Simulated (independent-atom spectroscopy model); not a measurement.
Calculated: angle-resolved photoelectron peak ratio of a uniform film on a substrate, with effective attenuation lengths from TPP-2M inelastic mean free paths (nominal band gaps) corrected for elastic scattering by the single-scattering albedo, Dirac-Hartree-Slater cross sections, magic-angle geometry in the dipole approximation. Angles are from the surface normal. Film InP (4.73 g/cm³) on GaAs (5.32 g/cm³), photon energy 5414.7 eV, peaks In 2p3/2 (film) and As 2p3/2 (substrate).

Attenuation lengths: 3.00 nm for the film peak in the film, 6.55 nm for the substrate peak in the film and 6.23 nm in the substrate.

Q: The model is R = R∞·[1 − exp(−d/(L_f cos θ))]/exp(−d/(L_s cos θ)), with L_f and L_s the lengths of the film and substrate peaks in the film, and R∞ = 2.349 the ratio of the two bulk signals. How thick is the film?

```csv
emission angle (°),film/substrate ratio
0,0.265
10,0.269
20,0.282
30,0.306
40,0.345
45,0.374
50,0.411
55,0.460
```

A: d = 0.34 nm. At normal emission 1 − exp(−d/L_f) = 0.107 and exp(−d/L_s) = 0.949, which gives R ≈ 0.265.
